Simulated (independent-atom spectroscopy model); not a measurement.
Simulated: angle-resolved photoelectron peak ratio of a uniform film on a substrate, with effective attenuation lengths from TPP-2M inelastic mean free paths (nominal band gaps) corrected for elastic scattering by the single-scattering albedo, Dirac-Hartree-Slater cross sections, magic-angle geometry in the dipole approximation. Angles are from the surface normal. Film TiSi₂ (3.95 g/cm³) on Al₂O₃ (3.95 g/cm³), photon energy 9251.7 eV, peaks Ti 1s (film) and Al 1s (substrate).

Attenuation lengths: 6.42 nm for the film peak in the film, 10.7 nm for the substrate peak in the film and 12.7 nm in the substrate.

Question: The model is R = R∞·[1 − exp(−d/(L_f cos θ))]/exp(−d/(L_s cos θ)), with L_f and L_s the lengths of the film and substrate peaks in the film, and R∞ = 1.794 the ratio of the two bulk signals. How thick is the film?

| emission angle (°) | film/substrate ratio |
| --- | --- |
| 0 | 19.9 |
| 10 | 20.7 |
| 20 | 23.3 |
| 30 | 29.2 |
| 40 | 42.3 |
| 45 | 55.1 |
| 50 | 77.8 |
| 55 | 123 |

Answer: d = 26 nm. At normal emission 1 − exp(−d/L_f) = 0.983 and exp(−d/L_s) = 0.0886, which gives R ≈ 19.9.
